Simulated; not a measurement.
In PBEsol in a plane-wave PAW code, B6P in the trigonal phase (R-3m; B on 18h, B on 18h, P on 6c) relaxes to a = 5.970 Å, c = 11.788 Å. Its formation energy from the elements is -0.29 eV/atom, with no fitted shifts.

It is gapped at this level: 2.39 eV (smallest direct gap 2.42 eV). The screened hybrid HSE06 puts the gap at 3.25 eV. The electron mass is 0.19, 0.55, 1.0 mₑ (principal values). The hole mass is 0.36, 0.75, 7.2 mₑ (principal values).

An equation-of-state fit gives a bulk modulus of 204 GPa.

The first step of the workflow began from a Materials Project structure, measured or hypothetical; the Crystallography Open Database copy checked does not list it. Whether it is the stable phase at ambient conditions was not checked. Symmetry was held in the PBEsol relaxation; whether a distortion lowers the energy is not shown. The references are the lowest solids computed at this level, not always the standard phases.

Potentials: the later of the program's two PAW sets.
